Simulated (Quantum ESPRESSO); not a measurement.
## Band energies of Sr₂TiO₄

```xyz
7
Lattice="-1.9481 1.9481 6.2972 1.9481 -1.9481 6.2972 1.9481 1.9481 -6.2972" Properties=species:S:1:pos:R:3 pbc="T T T"
O      0.0000     0.0000    10.6042
O      0.0000     0.0000     1.9902
O      0.0000     1.9481     0.0000
O      1.9481     0.0000     0.0000
Ti     0.0000     0.0000     0.0000
Sr     0.0000     0.0000     8.1278
Sr     0.0000     0.0000     4.4666
```

LDA (pw.x of Quantum ESPRESSO, ONCV potentials, without SOC); path ΓXYSΓZS1NPY1Z,XP; energies in eV from the valence-band maximum.

```csv
k (1/Å),point,band 24,band 25,band 26,band 27,band 28,band 29,band 30,band 31
0.00,Γ,-0.95,-0.95,-0.20,-0.20,-0.17,1.96,2.84,2.84
0.38,,-1.13,-0.97,-0.74,-0.48,-0.13,2.87,2.95,3.20
0.76,,-1.05,-0.68,-0.67,-0.65,-0.18,3.71,3.95,4.02
1.14,X,-0.98,-0.74,-0.68,-0.21,0.00,4.16,4.35,4.52
1.14,Y,-1.06,-0.73,-0.69,-0.25,-0.01,4.12,4.32,4.47
1.38,,-1.22,-0.93,-0.59,-0.54,-0.12,3.79,4.19,4.20
1.87,S,-1.77,-1.60,-0.65,-0.61,-0.26,3.18,3.87,4.04
2.22,,-1.65,-1.32,-0.58,-0.54,-0.19,3.03,3.45,3.57
2.58,,-1.12,-1.01,-0.47,-0.26,-0.14,2.23,2.86,2.89
2.75,Γ,-0.95,-0.95,-0.20,-0.20,-0.17,1.96,2.84,2.84
3.00,,-1.01,-1.01,-0.58,-0.25,-0.25,1.96,3.03,3.03
3.25,Z,-1.15,-1.15,-0.96,-0.28,-0.28,1.97,3.21,3.21
3.43,,-1.26,-1.15,-0.61,-0.57,-0.34,2.25,3.21,3.24
3.80,,-1.65,-1.45,-0.82,-0.60,-0.19,3.21,3.50,3.79
3.98,S1,-1.77,-1.60,-0.65,-0.61,-0.26,3.18,3.87,4.04
3.98,N,-1.77,-1.57,-0.66,-0.48,-0.30,3.17,3.91,4.03
4.30,,-1.18,-1.09,-0.96,-0.42,-0.31,3.48,4.06,4.09
4.63,,-1.04,-0.91,-0.33,-0.26,-0.26,4.10,4.20,4.44
4.79,P,-1.04,-0.93,-0.24,-0.24,-0.21,4.23,4.23,4.53
4.79,Y1,-1.06,-0.73,-0.69,-0.25,-0.01,4.12,4.32,4.47
5.02,,-1.13,-1.04,-0.56,-0.51,-0.06,3.83,4.08,4.11
5.25,,-1.21,-1.19,-0.79,-0.42,-0.21,3.49,3.50,3.69
5.47,,-1.31,-0.89,-0.62,-0.55,-0.51,2.75,3.25,3.37
5.70,,-1.18,-1.04,-0.82,-0.38,-0.33,2.08,3.20,3.22
5.82,Z,-1.15,-1.15,-0.96,-0.28,-0.28,1.97,3.21,3.21
5.82,X,-0.98,-0.74,-0.68,-0.21,0.00,4.16,4.35,4.52
6.07,P,-1.04,-0.93,-0.24,-0.24,-0.21,4.23,4.23,4.53
```

The LDA gap is indirect, 1.96 eV, from X to Γ; the smallest direct gap is 2.12 eV. Another valence and conduction extremum on the path lies within 0.02 eV, too close to call.

Geometry of the Materials Project entry, not relaxed at this level.
